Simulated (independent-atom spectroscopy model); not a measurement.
**X-ray reflectivity of CeO₂ / HfN / SiO₂ / Co / MgO**

Calculated: specular X-ray reflectivity by Parratt recursion with Névot-Croce roughness and Henke factors; no beam divergence or background; θ is the grazing angle of incidence, not 2θ. Photon energy 6930.3 eV; layers from the top.

```tsv
layer	density (g/cm³)	thickness (nm)	roughness of its top (nm)
CeO₂	6.37	9.36	0.34
HfN	12.94	4.78	0.44
SiO₂	2.03	2.67	0.75
Co	8.31	21.8	0.4
MgO	3.58	substrate	0.66
```

```tsv
θ (°)	log₁₀ R
0.08	-0.03
0.11	-0.05
0.14	-0.06
0.17	-0.07
0.2	-0.09
0.23	-0.11
0.26	-0.13
0.29	-0.16
0.32	-0.20
0.35	-0.25
0.38	-0.32
0.41	-0.47
0.44	-0.96
0.47	-0.82
0.5	-1.39
0.53	-3.53
0.56	-2.22
0.59	-1.23
0.62	-0.98
0.65	-1.03
0.68	-1.11
0.71	-1.07
0.74	-1.09
0.77	-1.29
0.8	-1.66
0.83	-2.10
0.86	-2.27
0.89	-2.12
0.92	-1.91
0.95	-1.84
0.98	-1.94
1.01	-2.15
1.04	-2.27
1.07	-2.31
1.1	-2.54
1.13	-3.24
1.16	-4.05
1.19	-3.02
1.22	-2.87
1.25	-2.92
1.28	-2.85
1.31	-2.72
1.34	-2.73
1.37	-2.96
1.4	-3.44
1.43	-4.12
1.46	-4.26
1.49	-3.80
1.52	-3.32
1.55	-3.06
```

The reflectivity stays below one half from 0.38° on. Away from its ends the grid shows 7 minima deeper than 0.02 in log₁₀ R, and log₁₀ R is -3.1 at 1.55°.
